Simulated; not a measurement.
The relaxed structure here is a generated cell of Hf3N4: the first start was made by a random draw of sites in a space group, and the end was not matched to a known phase here, so it may be hypothetical.

One stationary structure of Hf₃N₄. Space group Pmmm (No. 47). All values below come from PBE (plane waves to 420 eV, PAW, scalar-relativistic).

```cif
data_Hf3N4
_chemical_formula_sum 'Hf3 N4'
_space_group_name_H-M_alt 'P 1'
_space_group_IT_number 1
_cell_length_a 3.26591
_cell_length_b 5.85892
_cell_length_c 5.94727
_cell_angle_alpha 90.000
_cell_angle_beta 90.000
_cell_angle_gamma 90.000
loop_
_space_group_symop_operation_xyz
  'x, y, z'
loop_
_atom_site_label
_atom_site_type_symbol
_atom_site_fract_x
_atom_site_fract_y
_atom_site_fract_z
_atom_site_occupancy
Hf1 Hf 0.00000 0.00000 0.00000 1
Hf2 Hf 0.00000 0.50000 0.00000 1
Hf3 Hf 0.00000 0.50000 0.50000 1
N1 N 0.50000 0.24728 0.00000 1
N2 N 0.50000 0.75272 0.00000 1
N3 N 0.67415 0.00000 0.50000 1
N4 N 0.32585 0.00000 0.50000 1
```

- Volume per atom: 16.26 Å³
- Band gap: no gap (metallic)
- Density of states at the Fermi level: about 0.71 states/eV/atom (0.05 eV Fermi–Dirac broadening, 14×8×8 k-mesh)
- Shortest distances: N–N 1.14 Å; Hf–N 2.18 Å; Hf–Hf 2.93 Å
- k-mesh: 14×8×8

Band energies at high-symmetry points (eV from the Fermi level; labels of this space group; no spin-orbit coupling), from −5 eV up to 2.8 eV:

```csv
point,energies
Γ,-4.42 -3.84 -3.11 -1.88 -1.80 -1.33 -1.09 0.79 0.91 1.36 1.57 1.76 2.31
X,-4.16 -3.79 -3.20 -2.91 -2.74 -2.22 -1.99 -1.36 -0.64 -0.05 0.07 0.36 1.21 1.83 2.23 2.42 2.46
S,-4.91 -4.88 -3.93 -3.54 -3.46 -3.04 -3.04 -2.31 -1.20 -1.02 0.02 0.33 0.63 1.16 1.57 2.21
Y,-4.47 -4.38 -4.14 -3.88 -3.88 -3.56 -3.31 -1.44 0.58 0.87 1.08 1.52 1.56 1.99 2.07 2.64
Z,-4.31 -3.99 -1.91 -1.90 -1.66 -1.11 -0.75 0.12 0.46 1.09 1.74 1.80 2.53 2.70
U,-4.58 -3.79 -3.15 -2.76 -2.73 -1.98 -1.24 -1.22 -0.28 -0.22 0.30 0.57 0.94 0.99 1.06 1.53
R,-4.96 -4.77 -4.00 -3.52 -3.48 -3.41 -2.53 -2.01 -1.30 -0.34 0.06 0.25 0.60 0.88 1.64 2.11 2.16
T,-4.34 -4.20 -4.18 -4.14 -3.88 -3.63 -2.02 -0.81 -0.08 0.46 1.37 1.64 1.69 2.20 2.57 2.58
```

The relaxed cell holds bonded N–N pairs (1.14 Å). No spin polarisation in the result.

The run could not lose the symmetry of its start, so the end can be a saddle point.
